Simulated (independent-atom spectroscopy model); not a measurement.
# Ion backscattering of TaFe₄W

Material: TaFe₄W, density 12.551 g/cm³ (from a DFT-relaxed cell). Calculated for a thin film: kinematic factor at the mean atomic weight, Rutherford cross section in the laboratory frame with L'Ecuyer screening, area = atoms × cross section. Energy loss, isotope splitting and nuclear resonances are left out, resolution is ideal, and atoms about as light as the ion give no peak.

Conditions: 2 MeV ⁷Li ions, scattering angle 150°.

| energy (keV) | assignment | relative intensity | kinematic factor | cross section (b/sr) |
| --- | --- | --- | --- | --- |
| 1248 | Fe | 49.0 | 0.6241 | 2.19 |
| 1730 | Ta | 97.3 | 0.8652 | 17.4 |
| 1734 | W | 100.0 | 0.8672 | 17.9 |

**Question.** How do the shares of the listed intensity compare with the atomic fractions?

**Answer.** W: 40.6 % of the intensity, 16.7 % of the atoms; Ta: 39.5 % of the intensity, 16.7 % of the atoms; Fe: 19.9 % of the intensity, 66.7 % of the atoms. The Rutherford cross section grows roughly as Z².
